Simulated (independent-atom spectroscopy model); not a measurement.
# X-ray reflectivity of Ta / Fe / Si

Simulated: specular X-ray reflectivity by Parratt recursion with Névot-Croce roughness and Henke factors; no beam divergence or background; θ is the grazing angle of incidence, not 2θ. Photon energy 8047.8 eV; layers from the top.

```csv
layer,density (g/cm³),thickness (nm),roughness of its top (nm)
Ta,15.05,43.4,0.21
Fe,6.7,15.8,0.93
Si,2.33,substrate,0.31
```

(θ (°), log₁₀ R): (0.070, -0.01), (0.090, -0.01), (0.110, -0.02), (0.130, -0.02), (0.150, -0.02), (0.170, -0.03), (0.190, -0.03), (0.210, -0.03), (0.230, -0.04), (0.250, -0.04), (0.270, -0.05), (0.290, -0.05), (0.310, -0.06), (0.330, -0.07), (0.350, -0.07), (0.370, -0.08), (0.390, -0.09), (0.410, -0.11), (0.430, -0.13), (0.450, -0.17), (0.470, -0.23), (0.490, -0.38), (0.510, -0.57), (0.530, -0.76), (0.550, -0.86), (0.570, -1.06), (0.590, -1.12), (0.610, -1.15), (0.630, -1.42), (0.650, -1.40), (0.670, -1.34), (0.690, -1.64), (0.710, -1.70), (0.730, -1.58), (0.750, -1.73), (0.770, -1.88), (0.790, -1.90), (0.810, -1.91), (0.830, -1.88), (0.850, -2.03), (0.870, -2.28), (0.890, -2.06), (0.910, -2.00), (0.930, -2.30), (0.950, -2.44), (0.970, -2.20), (0.990, -2.26), (1.010, -2.47), (1.030, -2.46), (1.050, -2.48)

The reflectivity stays below one half from 0.49° on. Away from its ends the grid shows 5 minima deeper than 0.02 in log₁₀ R, and log₁₀ R is -2.5 at 1.05°. Above the critical angle this step would barely resolve the fastest fringes.
